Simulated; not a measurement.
GePt:
```
GePt
1.0
    3.14250     0.00000     0.00000
    0.00000     3.14250     0.00000
    0.00000     0.00000     3.14250
Pt Ge
1 1
Direct
  0.00000   0.00000   0.00000
  0.50000   0.50000   0.50000
```

Relaxed with PBEsol. Special points in fractions of this cell's reciprocal vectors: Γ (0.000, 0.000, 0.000); X (0.000, 0.500, 0.000); M (0.500, 0.500, 0.000); R (0.500, 0.500, 0.500).

List the band energies nearest the Fermi level at these points for plane-wave PAW PBEsol.

In eV from the Fermi level; about four levels below and three above (degenerate sets whole), none deeper than 8.9 eV; points with the same levels are listed once.

| k | below | above |
|---|---|---|
| Γ | -5.07 -5.07 -2.38 -2.38 -2.38 | 1.80 1.80 1.80 |
| X | -4.07 -4.07 -2.28 -1.00 | 6.94 6.94 7.41 |
| M | -4.23 -4.23 -3.30 -3.30 -1.29 | 0.11 1.10 5.12 |
| R | -6.65 -6.65 -6.65 -5.38 -1.22 -1.22 | 2.40 2.40 2.40 |

Space group Pm-3m (CsCl type). The cell is a constructed one: a structure type filled with these elements; neither database checked (COD, Materials Project) lists it. COD files the formula under space group No. 62, so this cell is another polymorph or a model. Its standing as an ambient phase is unchecked. Symmetry was held in the PBEsol relaxation; of distortions, only those at the zone centre were tested. No spin polarisation was allowed. Spin–orbit coupling is left out wherever it is not named.

Potentials: the earlier of the program's two PAW sets. The files were generated under PBE; for other functionals the program regenerates the frozen cores, and for LDA and PBEsol the local potential too.
